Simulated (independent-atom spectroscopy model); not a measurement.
## EuIO: electron backscattering and penetration

Material: EuIO, density 6.687 g/cm³ (from a cell in the Crystallography Open Database). Monte Carlo simulation with 6000 electron tracks, free-atom Dirac elastic cross sections and the Joy-Luo stopping power; no straggling, secondaries or channelling.

Input settings:

```yaml
task: "sem"
elements: ["Eu", "I", "O"]
counts: [1, 1, 1]
density: 6.687   # g/cm^3
beam_energy: [3, 5, 7]   # keV
tilt: 30   # deg
```

Beam tilt 30° from the normal.

| beam (keV) | backscatter coefficient | mean exit energy / beam energy | depth holding 99 % of tracks (nm) | median deposition depth (nm) | radius holding 90 % of exits (nm) |
| --- | --- | --- | --- | --- | --- |
| 3 | 0.44 | 0.73 | 81 | 22 | 41 |
| 5 | 0.43 | 0.74 | 160 | 46 | 84 |
| 7 | 0.44 | 0.76 | 280 | 76 | 140 |

Run: 0.47 s of CPU time on 1 thread of Intel(R) Xeon(R) Processor @ 2.60GHz (shared host), peak memory 0.87 GiB.
